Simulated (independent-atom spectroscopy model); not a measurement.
## Sr₂H₆Os: calculated X-ray and electron spectroscopy data

Density 5.567 g/cm³ (from a DFT-relaxed cell); formula mass 372 g/mol; mass fractions Sr 47.2 %, H 1.6 %, Os 51.2 %.

**Electron backscattering and penetration.** Monte Carlo simulation with 6000 electron tracks, free-atom Dirac elastic cross sections and the Joy-Luo stopping power; no straggling, secondaries or channelling.

Beam tilt 45° from the normal.

```tsv
beam (keV)	backscatter coefficient	mean exit energy / beam energy	depth holding 99 % of tracks (nm)	median deposition depth (nm)	radius holding 90 % of exits (nm)
2	0.45	0.72	54	13	29
10	0.49	0.76	540	150	310
25	0.51	0.78	2300	630	1300
```

**Microprobe k-ratios.** Simulated microprobe data: single-scattering Monte Carlo (8000 tracks, Dirac elastic cross sections, Joy-Luo stopping), k-ratios against notional pure-element standards, absorption on the way out, no fluorescence or Coster-Kronig feeding. H to Be give no line.

Beam 15 keV at normal incidence, take-off angle 40°.

```tsv
line	mass share (%)	k-ratio	k / mass fraction	escaping fraction	mean depth (nm)
Sr Lα	47.2	0.466	0.99	0.77	310
Os Mα	51.2	0.485	0.95	0.80	310
```

Time and hardware: of two timed runs behind this (inputs of 9 atoms), the shorter needed 0.66 s of wall time and the longer 1.1 s, on one thread of Intel Xeon at 2.6 GHz (Ice Lake). The hosts were shared with other jobs, which can slow a run.
